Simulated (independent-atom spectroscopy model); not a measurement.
k-ratios are calculated against notional pure-element standards by Monte Carlo with 8000 tracks; absorption is included, secondary fluorescence is not, and H to Be give no line.

Task: At 20 keV and take-off angle 52.5° a compound of density 6.231 g/cm³ gives the k-ratios Zr Lα 0.436, V Kα 0.516. It holds only these elements. What is its simplest formula?

Result: The composition follows by iterating the matrix correction: ZrV₂, with mass fractions Zr 47.2 %, V 52.8 %. The matrix corrections, mass fraction over k-ratio, are Zr 1.08, V 1.02; the escaping fractions of the generated X-rays are Zr 0.73, V 0.92.

Run: 1.1 s of CPU time on 1 thread of Intel(R) Xeon(R) Processor @ 2.60GHz (shared host), peak memory 0.87 GiB. The time includes the standards where they had not yet been cached.
